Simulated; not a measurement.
A run. Input:

Input:
```yaml
crystal:
  lattice:
    - [0.0, 2.4674593744, 2.4674593744]
    - [2.4674593744, 0.0, 2.4674593744]
    - [2.4674593744, 2.4674593744, 0.0]
  atoms:
    - { symbol: Pb, position: [0.0, 0.0, 0.0] }
kpoints:
  mp_grid: { grid: [14, 14, 14] }
  band_path:
    path:
      - [[0.0, 0.0, 0.0], [0.5, 0.0, 0.5], [0.625, 0.25, 0.625]]  # Γ-X-U
      - [[0.375, 0.375, 0.75], [0.0, 0.0, 0.0], [0.5, 0.5, 0.5], [0.5, 0.25, 0.75], [0.5, 0.0, 0.5]]  # K-Γ-L-W-X
    npoints: 18
basis: { xc_grid: 2 }
hamiltonian:
  xc: pbesol
  pseudopotentials: { paw: { folder: ./paw }, kind: paw }
scf:
  n_extra_bands: 8
  convergence: { dr2_threshold: 0.0000000001 }
  occupations: { method: gaussian, width: 0.1 }
checkpoint: { write: metal.run }
output:
  forces: true
  stress: true
  eigenvalues: true
  cutoff_correction: 700 eV
  dos:
    e_range: [-15.0, 12.0]
    de: 0.05
    nscf_kmesh: { grid: [22, 22, 22] }
    projected: { site_lists: { cell: [Pb] } }
```

Output (shortened):

```
Pseudopotential: Pb, paw, valence charge 14
Functional definition: PBEsol
Crystal: 1 atoms, lattice volume = 30.046 Å³
Basis set: ecut = 420 eV, 609 PW (Γ), exchange–correlation on 48×48×48 points (8 copies of the dense FFT grid, shifted against one another)
Bands: 15, of which v1, the nominal top of the filled ones, is band 7 counted from 1 (6 counted from 0)
Symmetry: 48 space group operations
Space group: Fm-3m (ITA 225), of the structure as read, at distance tolerance 3.1e-5 Å
k-points: 104 of 2744
SCF iter   1: F=—  HF=-11757.186672 eV  |F-HF|=—  |Δ(HF+E_count)|=         —  Δρ=8.95e-3  dr2=3.72e-2  ethr=3.10e-3  ⟨swp⟩=6.1  Hψ=10082  notcnv=0  defer=40
preconditioner: auto → none
SCF iter   2: F=—  HF=-11757.174754 eV  |F-HF|=—  |Δ(HF+E_count)|=   1.19e-2  Δρ=5.43e-3  dr2=1.40e-2  ethr=2.66e-4  ⟨swp⟩=1.3  Hψ=2440  notcnv=0  defer=137
SCF iter   3: F=—  HF=-11757.169469 eV  |F-HF|=—  |Δ(HF+E_count)|=   5.29e-3  Δρ=7.53e-4  dr2=9.61e-5  ethr=9.97e-5  ⟨swp⟩=2.3  Hψ=2100  notcnv=0  defer=137
SCF iter   4: F=—  HF=-11757.169430 eV  |F-HF|=—  |Δ(HF+E_count)|=   3.87e-5  Δρ=1.35e-4  dr2=8.36e-6  ethr=6.86e-7  ⟨swp⟩=2.0  Hψ=2270  notcnv=0  defer=203
SCF iter   5: F=—  HF=-11757.169430 eV  |F-HF|=—  |Δ(HF+E_count)|=   7.20e-7  Δρ=2.95e-5  dr2=2.80e-7  ethr=5.97e-8  ⟨swp⟩=2.7  Hψ=2097  notcnv=0  defer=203
SCF iter   6: F=—  HF=-11757.169430 eV  |F-HF|=—  |Δ(HF+E_count)|=   4.09e-7  Δρ=3.19e-6  dr2=2.66e-9  ethr=2.00e-9  ⟨swp⟩=2.2  Hψ=1954  notcnv=0  defer=203
SCF iter   7: F=-11757.169430 eV  HF=-11757.169430 eV  |F-HF|=2.00e-11  |Δ(HF+E_count)|=   1.79e-9  Δρ=3.58e-7  dr2=3.08e-11  ethr=1.00e-12  ⟨swp⟩=11.1  Hψ=8662  notcnv=0
SCF 1 converged in 7 iterations: F = -11757.169430 eV  dr2 = 3.08e-11
NSCF: frozen V_eff on 110 k-points
NSCF: frozen V_eff on 328 k-points
SCF converged after 7 iterations
Free energy (F): -11757.169430 eV
Harris-Foulkes:  -11757.169430 eV  (|F-HF|=2.00e-11)
Internal energy: -11757.167348 eV  (E = F + TS)
E sigma→0 (E₀):  -11757.168389 eV
Entropy (-TS):   -0.002082 eV (-2.082 meV/atom)
Estimated correction to a cutoff of 700 eV: -0.000943 eV
Fermi energy:    11.156134 eV
--- Per-component energies (eV) ---
  E_band       = -33.876953
  E_kinetic    = 293.523697
  E_local      = -973.477687  (includes V_loc(G=0)·N_el)
  E_nonlocal   = 307.242846
  E_hartree    = 373.774841
  E_xc         = -204.379125
  E_vxc        = -138.362406  (∫ρ·V_xc dr)
  E_paw        = -10242.849321  (= ΣΔE_a)
  E_vpaw       = -270.352902  (= ΣTr[D̂ρ^β])
  E_aug_tail   = -0.000009  (compensation charges beyond the density's cutoff)
  E_ewald      = -1311.064760
  E_core_change = 0.062170  (= ΣΔE_core)
  E_smearing   = -0.002082  (= −TS)
  E_closure    = 0.000000  (closes the sum)
  Σ components = -11757.169430   (vs F -11757.169430, Δ=0.00e0)
  [band-id]    e_kinetic+e_local+e_nonlocal+2·e_hartree+e_vxc+e_vpaw+e_augmentation_tail = -33.876779   (vs E_band -33.876953, Δ=1.74e-4)
--- Forces (eV/Å), atoms counted from 1 ---
  atom   1  Pb     0.00000000     0.00000000     0.00000000
  max |Σ_I F_I| component: 0.0 eV/Å
--- Stress (GPa, compression-positive) ---
        0.000018       0.000000       0.000000
        0.000000       0.000018       0.000000
        0.000000       0.000000       0.000018
  P = ⅓ Tr σ = 0.0000 GPa (0.000 kbar)
--- Band table (eV; the first three rows and the last of 104) ---
  k-point 0: bands = ["-5.8805", "-5.8805", "-5.8805", "-5.7343", "-5.7343", "-0.7089", "18.6118", "18.6118", "18.6118", "20.8718", "22.5402", "23.6641", "23.6641", "23.6641", "25.8280"]
  k-point 1: bands = ["-5.8807", "-5.8727", "-5.8727", "-5.7349", "-5.7349", "-0.6096", "17.4017", "18.4864", "18.4864", "20.6529", "23.0650", "23.8866", "23.8866", "24.8793", "25.2693"]
  k-point 2: bands = ["-5.8822", "-5.8552", "-5.8552", "-5.7323", "-5.7323", "-0.3112", "15.2102", "18.1677", "18.1677", "20.3842", "23.8314", "24.3016", "24.4021", "24.4021", "24.7925"]
  k-point 103: bands = ["-5.8746", "-5.8725", "-5.7638", "-5.6804", "-5.5599", "4.5140", "9.2369", "10.2587", "11.4286", "21.4034", "22.2304", "24.4471", "24.6879", "31.4147", "32.0971"]
```

Cost: roughly 12 core-seconds on shared cores.

The PBEsol relaxation kept the symmetry of its start. Scalar-relativistic: spin–orbit coupling is off unless named, which matters more the heavier the elements.

Potentials: the earlier of the program's two PAW sets. The files were generated under PBE; for other functionals the program regenerates the frozen cores, and for LDA and PBEsol the local potential too.

The program is a plane-wave DFT code.
